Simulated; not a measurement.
## CoAs: from a starting cell to a relaxed one

The start is a generated cell, CoAs built in the AFLOW prototype AB_cP8_198_a_a (B20, as in FeSi). Cell shape, volume and atoms are optimised at zero target pressure with PBEsol (plane waves to 420 eV, PAW, scalar-relativistic). The first steps use a coarse 5×5×5 k-mesh.

Initial structure:
```
CELL_PARAMETERS angstrom
      4.91797     0.00000     0.00000
      0.00000     4.91797     0.00000
      0.00000     0.00000     4.91797
ATOMIC_POSITIONS crystal
  Co 0.13652 0.13652 0.13652
  Co 0.63652 0.36348 0.86348
  Co 0.86348 0.63652 0.36348
  Co 0.36348 0.86348 0.63652
  As 0.84240 0.84240 0.84240
  As 0.34240 0.65760 0.15760
  As 0.15760 0.34240 0.65760
  As 0.65760 0.15760 0.34240
```
Spin-polarised start, with parallel moments on Co.

How large is the pressure on the unrelaxed cell, and of which sign?

-20 GPa (negative: the cell is under tension).

What is the largest force in the starting geometry, and on which atom (counted from 1)?

About 0.7 eV/Å, on As5, As6, As7, As8 (atoms numbered as listed).

By how much does the energy per atom fall from start to end?

0.22 eV/atom.

How does the volume change?

-13.9 %, from 14.87 to 12.81 Å³/atom.

How do the shortest distances between atoms change?

The closest pairs of elements (up to four, under 3.6 Å), start → end: As–Co 2.51 → 2.41 Å; Co–Co 3.02 → 2.96 Å; As–As 3.05 → 2.97 Å.

Is the relaxed structure metallic? Give its gap.

No gap on the sampled points, where the bands overlap only slightly; such a result is sensitive to mesh and level.

What does it relax into? Give the structure.


Space group P2₁3 (No. 198); a = b = c = 4.6794 Å, α = β = γ = 90.00°

```csv
atom,site,symmetry,x,y,z
Co,4a,.3.,0.1797,0.1797,0.1797
As,4a,.3.,0.8166,0.8166,0.8166
```

The space group stays P2₁3 (No. 198) (the run could not lower it); the end is AFLOW prototype AB_cP8_198_a_a (B20, as in FeSi), with 8 atoms in the primitive cell. Final values are on a 10×10×10 k-mesh of the relaxed cell. No spin polarisation in the result: the starting moments vanished. A magnetic state may lie lower.

The run could not lose the symmetry of its start: the end is stationary, and may be a saddle point rather than a minimum.

The relaxed structure here is a generated cell of CoAs: the first start was made by placing the elements on the sites of a structure type, and the end was not matched to a known phase here, so it may be hypothetical.
